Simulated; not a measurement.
SiO$_{2}$ (Fd-3m), relaxed and computed with several functionals (plane waves, PAW). Much of their spread follows the volume that each gives.

```json
[
 {"functional": "LDA", "V (Å³/atom)": "16.74", "highest Γ mode, no LO–TO term (cm⁻¹)": "1206"},
 {"functional": "PBEsol", "V (Å³/atom)": "17.09", "highest Γ mode, no LO–TO term (cm⁻¹)": "1184"},
 {"functional": "PBE", "V (Å³/atom)": "17.30", "highest Γ mode, no LO–TO term (cm⁻¹)": "1171"},
 {"functional": "r²SCAN", "V (Å³/atom)": "16.89", "highest Γ mode, no LO–TO term (cm⁻¹)": "?"}
]
```

### Question
Fit a straight line to ln ω against ln V and predict the withheld value.

### Answer
Least squares on the 3 shown rows: ln ω = -0.89 × ln V + (9.603), with a scatter of 0 %. For r²SCAN this gives 1197. The run itself gave 1215, outside the scatter: the line misses something about this case.

Not the usual ambient phase: SiO2, Fd-3m (Si on 8a, O on 16c). Unstable at this level: SiO2, Fd-3m (Si on 8a, O on 16c) with LDA; SiO2, Fd-3m (Si on 8a, O on 16c) with PBEsol; SiO2, Fd-3m (Si on 8a, O on 16c) with PBE; SiO2, Fd-3m (Si on 8a, O on 16c) with r²SCAN. All cells were relaxed under the symmetry of their starts (and spin orders); stability against distortions was not tested throughout.

Potentials: the later of the program's two PAW sets.

The program is a plane-wave DFT code.
